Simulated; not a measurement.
# Two states of CoCl₂

```yaml
crystal:
  lattice:
    - [5.74794, 0.00000, 0.00000]
    - [0.00000, 5.74794, 0.00000]
    - [0.00000, 0.00000, 3.77842]
  atoms:
    - { symbol: Co, position: [0.00000, 0.00000, 0.00000] }
    - { symbol: Co, position: [0.50000, 0.50000, 0.50000] }
    - { symbol: Cl, position: [0.30400, 0.30400, 0.00000] }
    - { symbol: Cl, position: [0.69600, 0.69600, 0.00000] }
    - { symbol: Cl, position: [0.80400, 0.19600, 0.50000] }
    - { symbol: Cl, position: [0.19600, 0.80400, 0.50000] }
```

Single point with r2SCAN. Cutoff 500 eV, PAW datasets, 4×4×6 Γ-centred k mesh, gaussian filling (width 0.0404 eV).

State A: Co1 up, Co2 down (collinear spin). State B: Co1 up, Co2 up (collinear spin).

**Question.** Compare the two self-consistent states.

**Answer.** State A is lower by 11.7 meV an atom at zero smearing.

```csv
state,free energy (meV/atom),largest moment in a small sphere (μB),net moment (μB/cell),gap on mesh (eV),pressure (GPa),largest force (eV/Å)
A,0.0,2.60,0.00,1.51,-2.8,0.06
B,11.7,2.64,6.00,1.34,-2.5,0.05
```

Origin: a known structure type with other elements, at an estimated volume, so it need not be a known compound. Caveats: gaps of Fe, Co and Ni magnets come out low on these datasets.

Of two timed runs behind this (inputs of 6 atoms), the shorter took 98 s of wall time and the longer 2.2 min, on one thread (processor not recorded). The program was a development build.
